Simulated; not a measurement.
HgPd:
```xyz
2
Lattice="3.0730 0.0000 0.0000 0.0000 3.0730 0.0000 0.0000 0.0000 3.8101" Properties=species:S:1:pos:R:3 pbc="T T T"
Hg     0.0000     0.0000     0.0000
Pd     1.5365     1.5365     1.9050
```

Relaxed with PBE. Special points in fractions of this cell's reciprocal vectors: Γ (0.000, 0.000, 0.000); X (0.000, 0.500, 0.000); M (0.500, 0.500, 0.000); Z (0.000, 0.000, 0.500); R (0.000, 0.500, 0.500); A (0.500, 0.500, 0.500).

**Question.** List the band energies nearest the Fermi level at these points for the unnamed program at the PBE level (PAW).

**Answer.** In eV from the Fermi level; about four levels below and three above (degenerate sets whole), none deeper than 8.9 eV; points with the same levels are listed once.

```csv
k,below,above
Γ,-2.61 -1.45 -1.45 -1.29,2.50 7.66 8.08 8.08
X,-3.24 -3.18 -2.24 -1.82,0.24 9.36 9.58
M,-1.67 -1.65 -1.65 -0.77,0.16 0.16 2.88
Z,-2.18 -2.18 -1.80 -1.42,12.30 12.30 13.79
R,-1.44 -1.30 -1.28 -0.62,1.69 4.16 13.18
A,-3.72 -3.72 -1.60 -0.76,1.41 5.19 5.19
```

Space group P4/mmm (L1₀ or tetragonal B2). The workflow started from an entry of the Crystallography Open Database (COD). Whether it is the stable phase at ambient conditions was not checked. The cell was relaxed with PBE under the symmetry of its start; its stability against distortions is not shown here. The run is not spin-polarised. Scalar-relativistic: spin–orbit coupling is off unless named, which matters more the heavier the elements.

Potentials: the later of the program's two PAW sets.
